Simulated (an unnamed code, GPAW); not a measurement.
**One calculation of TaO3, 3 ways**

```
CELL_PARAMETERS angstrom
3.96034 0.00000 0.00000
0.00000 3.96034 0.00000
0.00000 0.00000 3.96034
ATOMIC_POSITIONS crystal
Ta 0.50000 0.50000 0.50000
O 0.50000 0.00000 0.50000
O 0.50000 0.50000 0.00000
O 0.00000 0.50000 0.50000
```

The cell comes from a database or a generator and needn't be the stable form of this composition.

Alike in all runs: task equation of state; functional PBEsol; k mesh 7 × 7 × 7; occupations fermi-dirac, width 0.05 eV; no spin polarisation; no spin-orbit coupling.

```json
{"program and potentials": "unnamed code, unnamed-code PAW", "plane-wave cutoff (eV)": "420", "notes": "potentials made for PBE, which the unnamed code adapts in part", "equilibrium volume (Å³/atom)": "15.09", "bulk modulus (GPa)": "198.8"}
{"program and potentials": "GPAW, PAW data sets generated for this functional", "plane-wave cutoff (eV)": "800", "notes": "-", "equilibrium volume (Å³/atom)": "15.13", "bulk modulus (GPa)": "198.5"}
{"program and potentials": "unnamed code, all-electron LAPW, scalar-relativistic", "plane-wave cutoff (eV)": "-", "notes": "-", "equilibrium volume (Å³/atom)": "15.09", "bulk modulus (GPa)": "198.0"}
```

The equilibrium volume spans 15.09 (unnamed code, all-electron LAPW, scalar-relativistic) to 15.13 Å³/atom (GPAW, PAW data sets generated for this functional), with all-electron results at 15.09. The bulk modulus spans 198.0 (unnamed code, all-electron LAPW, scalar-relativistic) to 198.8 GPa (unnamed code, unnamed-code PAW), with all-electron results at 198.0.

The functional is the same throughout but for its coding, so the spread measures potentials, basis and numerics; runs on potential files found faulty are left out.

Wall times with 4 atoms in the input: PBEsol equation of state in the unnamed code (2 runs), 20 to 95 s each on 1 to 2 threads. They ran on various Arm Neoverse and Intel Xeon processors. Each time covers all that its run computed. The hosts were shared, and the unnamed code was a development build.
